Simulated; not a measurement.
IrO₂:
```xyz
6
Lattice="4.4868 0.0000 0.0000 0.0000 4.4868 0.0000 0.0000 0.0000 3.1624" Properties=species:S:1:pos:R:3 pbc="T T T"
Ir     2.2434     2.2434     1.5812
Ir     0.0000     0.0000     0.0000
O      3.1017     3.1017     0.0000
O      1.3852     1.3852     0.0000
O      3.6286     0.8583     1.5812
O      0.8583     3.6286     1.5812
```

Relaxed with r²SCAN.

### Question
Give the Bader charges and basin volumes of the independent atoms, r²SCAN (plane waves, PAW).

### Answer


```tsv
atom	Bader charge (e)	Bader volume (Å³)
Ir1	+1.85	12.1
O3	-0.93	9.9
```

Space group P4_2/mnm (rutile). Symmetry was held in the r²SCAN relaxation. No spin polarisation was allowed. Scalar-relativistic: spin–orbit coupling is off unless named, which matters more the heavier the elements.

Potentials: the earlier of the program's two PAW sets. The files were generated under PBE; for other functionals the program regenerates the frozen cores, and for LDA and PBEsol the local potential too.
